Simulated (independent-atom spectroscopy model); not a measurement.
## X-ray reflectivity of CuO / BN / GaAs

Model calculation of the specular X-ray reflectivity by Parratt recursion with Névot-Croce roughness and Henke factors; no beam divergence or background; θ is the grazing angle of incidence, not 2θ. Photon energy 17479.3 eV; layers from the top.

```csv
layer,density (g/cm³),thickness (nm),roughness of its top (nm)
CuO,5.38,31.7,0.69
BN,2.04,14.7,0.86
GaAs,5.32,substrate,0.56
```

(θ (°), log₁₀ R): (0.060, -0.01), (0.070, -0.02), (0.080, -0.02), (0.090, -0.02), (0.100, -0.03), (0.110, -0.03), (0.120, -0.04), (0.130, -0.05), (0.140, -0.08), (0.150, -0.18), (0.160, -0.81), (0.170, -0.95), (0.180, -0.94), (0.190, -1.04), (0.200, -2.28), (0.210, -1.40), (0.220, -1.11), (0.230, -1.42), (0.240, -3.13), (0.250, -1.92), (0.260, -1.65), (0.270, -1.92), (0.280, -2.48), (0.290, -2.40), (0.300, -2.48), (0.310, -2.96), (0.320, -2.44), (0.330, -2.16), (0.340, -2.31), (0.350, -3.16), (0.360, -3.23), (0.370, -2.49), (0.380, -2.44), (0.390, -2.83), (0.400, -3.82), (0.410, -3.29), (0.420, -3.12), (0.430, -3.43), (0.440, -3.43), (0.450, -3.07), (0.460, -3.08), (0.470, -3.64), (0.480, -4.63), (0.490, -3.33), (0.500, -3.11), (0.510, -3.32), (0.520, -4.16), (0.530, -4.37), (0.540, -3.70), (0.550, -3.74), (0.560, -4.22), (0.570, -4.14), (0.580, -3.81), (0.590, -3.93), (0.600, -4.83), (0.610, -4.59), (0.620, -3.89), (0.630, -3.81), (0.640, -4.17), (0.650, -5.79)

The reflectivity stays below one half from 0.16° on. Away from its ends the grid shows 11 minima deeper than 0.02 in log₁₀ R, and log₁₀ R is -5.8 at 0.65°.
